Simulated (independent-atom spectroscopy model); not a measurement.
## HoAl₂Ge₂: microprobe k-ratios

Material: HoAl₂Ge₂, density 5.926 g/cm³ (from a DFT-relaxed cell). Simulated microprobe data: single-scattering Monte Carlo (8000 tracks, Dirac elastic cross sections, Joy-Luo stopping), k-ratios against notional pure-element standards, absorption on the way out, no fluorescence or Coster-Kronig feeding. H to Be give no line.

Beam 15 keV at normal incidence, take-off angle 52.5°.

```tsv
line	mass share (%)	k-ratio	k / mass fraction	escaping fraction	mean depth (nm)
Ho Lα	45.3	0.398	0.88	0.98	210
Al Kα	14.8	0.0803	0.54	0.41	310
Ge Lα	39.9	0.394	0.99	0.73	310
```

Run: 0.69 s of CPU time on 1 thread of Intel(R) Xeon(R) Processor @ 2.60GHz (shared host), peak memory 0.87 GiB. The time includes the standards where they had not yet been cached.
